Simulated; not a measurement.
A starting guess for SrAlO₂F:

```yaml
crystal:
  lattice:
    - [3.87220, 0.00000, 0.00000]
    - [0.00000, 3.87220, 0.00000]
    - [0.00000, 0.00000, 3.61600]
  atoms:
    - { symbol: Sr, position: [0.50000, 0.50000, 0.50000] }
    - { symbol: Al, position: [0.00000, 0.00000, 0.00000] }
    - { symbol: O, position: [0.50000, 0.00000, 0.00000] }
    - { symbol: O, position: [0.00000, 0.50000, 0.00000] }
    - { symbol: F, position: [0.00000, 0.00000, 0.50000] }
```

### Question
What pressure does r²SCAN (plane waves, PAW) find here?

### Answer
0.9 GPa.

### Question
Cell and atoms are relaxed under the start's symmetry. What changes?

### Answer
The volume grows by 0.6 % and the energy changes by -30 meV/atom; space group P4/mmm. Structure at the end of this first relaxation, on a coarse k-mesh:
```yaml
crystal:
  lattice:
    - [3.77878, 0.00000, 0.00000]
    - [0.00000, 3.77878, 0.00000]
    - [0.00000, 0.00000, 3.82088]
  atoms:
    - { symbol: Sr, position: [0.50000, 0.50000, 0.50000] }
    - { symbol: Al, position: [0.00000, 0.00000, 0.00000] }
    - { symbol: O, position: [0.50000, 0.00000, 0.00000] }
    - { symbol: O, position: [0.00000, 0.50000, 0.00000] }
    - { symbol: F, position: [0.00000, 0.00000, 0.50000] }
```

The start of the workflow was typed in or built on a structure type; neither database checked (COD, Materials Project) lists it. Whether it is the stable phase at ambient conditions was not checked. The r²SCAN relaxation kept the symmetry of its start; whether a distortion lowers the energy is not shown.

Potentials: the earlier of the program's two PAW sets. The files were generated under PBE; for other functionals the program regenerates the frozen cores, and for LDA and PBEsol the local potential too.
